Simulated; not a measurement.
V2NTe2:
```yaml
crystal:
  lattice:
    - [3.25132, 0.00000, 0.00000]
    - [-1.62566, 2.81573, 0.00000]
    - [0.00000, 0.00000, 38.00000]
  atoms:
    - { symbol: Te, position: [0.33333, 0.66667, 0.42378] }
    - { symbol: V, position: [0.66667, 0.33333, 0.47612] }
    - { symbol: N, position: [0.00000, 0.00000, 0.50000] }
    - { symbol: V, position: [0.33333, 0.66667, 0.52388] }
    - { symbol: Te, position: [0.66667, 0.33333, 0.57622] }
```
The layer is periodic in x and y and isolated along z.

In-plane strain on the r²SCAN+D4-relaxed layer, atoms relaxed; the unnamed program at the r²SCAN+D4 level (PAW). Strained cells keep their symmetry and size, so buckling under compression is not allowed; words on stability below refer to the unstrained layer.

```csv
strain x / y (%),ΔE (meV/atom),tension xx (N/m),tension yy (N/m),thickness (Å),work function (eV)
-4 / -4,48.6,-11.57,-11.57,5.98,3.80
-2 / -2,11.6,-5.36,-5.36,5.88,3.98
-1 / 0,?,?,?,?,?
0 / 0,0.0,0.00,0.00,5.79,4.19
1 / 0,0.9,1.59,0.81,5.77,4.24
2 / 2,?,?,?,?,?
4 / 4,40.5,7.99,7.99,5.61,4.58
```

Problem. Complete the blanks.

Solution. 
- -1 / 0, ΔE (meV/atom): 1.0
- -1 / 0, tension xx (N/m): -1.72
- -1 / 0, tension yy (N/m): -0.78
- -1 / 0, thickness (Å): 5.82
- -1 / 0, work function (eV): 4.14
- 2 / 2, ΔE (meV/atom): 10.8
- 2 / 2, tension xx (N/m): 4.48
- 2 / 2, tension yy (N/m): 4.48
- 2 / 2, thickness (Å): 5.70
- 2 / 2, work function (eV): 4.39

Space group P-3m1 (M2XT2 MXene (fcc sites)-type). The layer was typed in or built on a layer type; whether it exists free-standing was not checked. The cell was relaxed with r²SCAN+D4 under the symmetry of its start; whether a distortion lowers the energy is not shown. The workflow began spin-polarised and lost its moments. Spin–orbit coupling is left out wherever it is not named.

Potentials: the later of the program's two PAW sets.
